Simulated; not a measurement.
A run. Input:

Input:
```yaml
crystal:
  lattice:
    - [3.559076657, 0.0, 0.0]
    - [-1.7795383285, 3.082250799, 0.0]
    - [0.0, 0.0, 11.5166913634]
  atoms:
    - { symbol: Sm, position: [0.0, 0.0, 0.0] }
    - { symbol: Sm, position: [0.0, 0.0, 0.5] }
    - { symbol: Sm, position: [0.3333333333, 0.6666666667, 0.25] }
    - { symbol: Sm, position: [0.6666666667, 0.3333333333, 0.75] }
kpoints:
  mp_grid: { grid: [13, 13, 4] }
basis: { xc_grid: 2 }
hamiltonian:
  xc: lda
  pseudopotentials: { kind: paw }
magnetization: { spin_polarized: true }
scf:
  occupations: { method: gaussian, width: 0.1 }
relax:
  f_tol: 0.01
  max_steps: 60
  cell: { stress_tol: 0.008 }
output: { eigenvalues: true, populations: true }
```

Output (shortened):

```
Sm: projections on atomic orbitals take those of the free atom [Kr 4d10] 4f6 5s2 5p6 5d0 6s2, of charge +0.00 (hamiltonian.pseudopotentials.projection_atoms) …
Pseudopotential: Sm, paw, valence charge 16
Functional definition: SPW92
Crystal: 4 atoms, lattice volume = 126.338 Å³
Basis set: ecut = 420 eV, 2433 PW (Γ), exchange–correlation on 48×48×160 points (8 copies of the dense FFT grid, shifted against one another)
Bands: 59, of which v1, the nominal top of the filled ones, is band 32 counted from 1 (31 counted from 0)
Symmetry: 24 space group operations
Space group: P63/mmc (ITA 194), of the structure as read, at distance tolerance 5.0e-5 Å
k-points: 63 of 676
Mixer restart at iter 1: flushing history
spin=Collinear: Kerker preconditioning applied to the charge; magnetization (m = ρ↑ − ρ↓) channel mixes plain (no charge-response kernel on spin).
SCF 1 converged in 15 iterations: F = -32193.345385 eV  dr2 = 6.89e-9
relax step   1: F+E_penalty+E_count = -32193.34538522 eV  Δ(F+E_penalty+E_count) = +0.000e0 eV  max|allowed force component| = 5.551e-17 eV/Å  Δτ_max = 0.0000 Å  P = +0.013 GPa  Ω = 126.338 Å³  (15 SCF iters, dr2 threshold 1.00e-7 eV, accepted)
Crystal: 4 atoms, lattice volume = 126.382 Å³
Starting moments: … this step starts from the density that it was given
spin=Collinear: Kerker preconditioning applied to the charge; magnetization (m = ρ↑ − ρ↓) channel mixes plain (no charge-response kernel on spin).
SCF 2 converged in 11 iterations: F = -32193.345401 eV  dr2 = 1.51e-9
relax step   2: F+E_penalty+E_count = -32193.34540050 eV  Δ(F+E_penalty+E_count) = -1.528e-5 eV  max|allowed force component| = 9.830e-18 eV/Å  Δτ_max = 0.0000 Å  P = +0.004 GPa  Ω = 126.382 Å³  energy of the carried Pulay correction = -1.798e-5 eV  (11 SCF …
Crystal: 4 atoms, lattice volume = 126.397 Å³
spin=Collinear: Kerker preconditioning applied to the charge; magnetization (m = ρ↑ − ρ↓) channel mixes plain (no charge-response kernel on spin).
SCF 3 converged in 10 iterations: F = -32193.345406 eV  dr2 = 9.27e-10
relax step   3: F+E_penalty+E_count = -32193.34540600 eV  Δ(F+E_penalty+E_count) = -5.497e-6 eV  max|allowed force component| = 6.765e-17 eV/Å  Δτ_max = 0.0000 Å  P = +0.001 GPa  Ω = 126.397 Å³  energy of the carried Pulay correction = -2.394e-5 eV  (10 SCF …
Crystal: 4 atoms, lattice volume = 126.397 Å³
spin=Collinear: Kerker preconditioning applied to the charge; magnetization (m = ρ↑ − ρ↓) channel mixes plain (no charge-response kernel on spin).
SCF 4 converged in 9 iterations: F = -32193.345425 eV  dr2 = 8.21e-13
relax step   4: F+E_penalty+E_count = -32193.34542536 eV  Δ(F+E_penalty+E_count) = -1.936e-5 eV  max|allowed force component| = 6.765e-17 eV/Å  Δτ_max = 0.0000 Å  P = +0.001 GPa  Ω = 126.397 Å³  stress off target by 7.41e-4 GPa  SCF on the basis re-selected …
the relaxation's final electronic state is not compared with the one that a single-point calculation of its input finds at the relaxed geometry …
SCF converged after 9 iterations
Stability not checked: this state was not tested for a lower state beside it, because too few of the mixer's solves of this state at the end of the SCF gave a …
Magnetization: 25.4633 μB (44.7316 up, 19.2684 down)
Absolute magnetization: 25.4633 μB (∫|ρ↑−ρ↓|)
Spin contamination: 0.0324 ħ² per cell (⟨S²⟩ above its minimum at these occupations)
Per-site moments (μB) at R_I (Å): [(6.020200836921651, 1.4583195417504324), (6.020200836921648, 1.4583195417504324), (6.009699055624085, 1.4583195417504324), (6.0096990556240835, 1.4583195417504324)]
Free energy (F): -32193.345425 eV
Harris-Foulkes:  -32193.345425 eV  (|F-HF|=0.00e0)
Internal energy: -32193.118388 eV  (E = F + TS)
E sigma→0 (E₀):  -32193.231907 eV
Entropy (-TS):   -0.227037 eV (-56.759 meV/atom)
Fermi energy:    12.298027 eV
--- Per-component energies (eV) ---
  E_band       = 21.755802
  E_kinetic    = 1344.174366
  E_local      = -5922.261322  (includes V_loc(G=0)·N_el)
  E_nonlocal   = 1630.791909
  E_hartree    = 2311.006950
  E_xc         = -699.036757
  E_vxc        = -768.728181  (∫ρ·V_xc dr)
  E_paw        = -24126.529138  (= ΣΔE_a)
  E_vpaw       = -884.234920  (= ΣTr[D̂ρ^β])
  E_aug_tail   = -0.000002  (compensation charges beyond the density's cutoff)
  E_ewald      = -6735.224814
  E_core_change = 3.960420  (= ΣΔE_core)
  E_smearing   = -0.227037  (= −TS)
  E_closure    =  0.000000  (closes the sum)
  Σ components = -32193.345425   (vs F -32193.345425, Δ=0.00e0)
--- Forces (eV/Å), atoms counted from 1 ---
  atom   1  Sm     0.00000000     0.00000000     0.00000000
  atom   2  Sm     0.00000000     0.00000000     0.00000000
  atom   3  Sm     0.00000000     0.00000000     0.00000000
  atom   4  Sm     0.00000000     0.00000000     0.00000000
  max |Σ_I F_I| component: 9.25e-18 eV/Å
--- Stress (GPa, compression-positive) ---
        0.000489       0.000000       0.000000
        0.000000       0.000489       0.000000
        0.000000       0.000000       0.000741
  P = ⅓ Tr σ = 0.0006 GPa (0.006 kbar)
--- Band table (eV; the first three rows and the last of 126) ---
  k-point 0 ↑: bands = ["-27.5922", "-27.5239", "-27.5196", "-27.4500", "-7.8335", "-7.2501", "-7.2474", "-6.7736", "-6.7736", "-6.6957", "-6.6957", "-6.6885", "-6.6885", "-6.6088", "-6.6088", "-6.5921", "7.8805", "9.4574", "9.4697", "10.1926", "11.7805", …
  k-point 1 ↑: bands = ["-27.5869", "-27.5490", "-27.4944", "-27.4555", "-7.7910", "-7.4797", "-7.0073", "-6.7675", "-6.7675", "-6.7237", "-6.7237", "-6.6603", "-6.6603", "-6.6452", "-6.6152", "-6.6152", "8.0079", "8.8942", "9.9065", "10.1845", "11.8110", …
  k-point 2 ↑: bands = ["-27.5717", "-27.5717", "-27.4711", "-27.4711", "-7.6683", "-7.6683", "-6.7935", "-6.7935", "-6.7500", "-6.7500", "-6.7500", "-6.7500", "-6.6333", "-6.6333", "-6.6333", "-6.6333", "8.3683", "8.3683", "10.1233", "10.1233", "11.8381", …
  k-point 62 ↓: bands = ["-24.8786", "-24.8786", "-24.8671", "-24.8671", "-5.6234", "-5.6234", "-5.5551", "-5.5551", "-5.3488", "-5.3488", "-5.2577", "-5.2577", "-4.9075", "-4.9075", "-4.8275", "-4.8275", "12.2177", "12.2177", "12.8116", "12.8116", "13.1380", …
--- Relaxed structure (3 steps of the walk, 3 accepted, 1 SCFs on fresh bases) ---
  F+E_penalty+E_count = -32193.34542536 eV   max|allowed force component| = 6.765e-17 eV/Å   (the final SCF, on the basis selected at the relaxed cell)
  cell:  # Å, volume = 126.3967 Å³
    - [3.56213883062151, 0.0, 0.0]
    - [-1.781069415310755, 3.084902719125221, 0.0]
    - [0.0, 0.0, 11.502262178778368]
  atoms:
    - { symbol: Sm, position: [0.0, 0.0, 0.0] }
    - { symbol: Sm, position: [0.0, 0.0, 0.49999999999999994] }
    - { symbol: Sm, position: [0.3333333333333333, 0.6666666666666666, 0.24999999999999997] }
    - { symbol: Sm, position: [0.6666666666666666, 0.3333333333333333, 0.75] }
--- Löwdin populations: 4 sites ---
  site symbol       q [e]    m [muB]
     0     Sm     15.9927     6.3712
     1     Sm     15.9927     6.3712
     2     Sm     15.9900     6.3512
     3     Sm     15.9900     6.3512
  spilling = 0.000542 (of n_electrons = 64.000000)
```

Cost: roughly 4 core-minutes on shared cores.

Space group P6_3/mmc (dhcp (α-La type)). The first step of the workflow began from a Materials Project structure, measured or hypothetical; the Crystallography Open Database files this formula in space group No. 194, but the cells were not matched. It is not the phase usual at ambient conditions (space group No. 166). Symmetry was held in the LDA relaxation; its stability against distortions is not shown here. The run shown started spin-polarised, from site moments left out of the input above, and ended ferromagnetic; the last run of the workflow is ferromagnetic, chosen from 3 collinear starts compared on coarse meshes (ties went to the first, and starts can fall back to one state), not a proven ground state. The 4f shell is in the valence, and the state reached may lie above the lowest one. No Hubbard U is applied. Scalar-relativistic: spin–orbit coupling is off unless named, which matters more the heavier the elements.

Potentials: the later of the program's two PAW sets.

The program is a plane-wave DFT code.
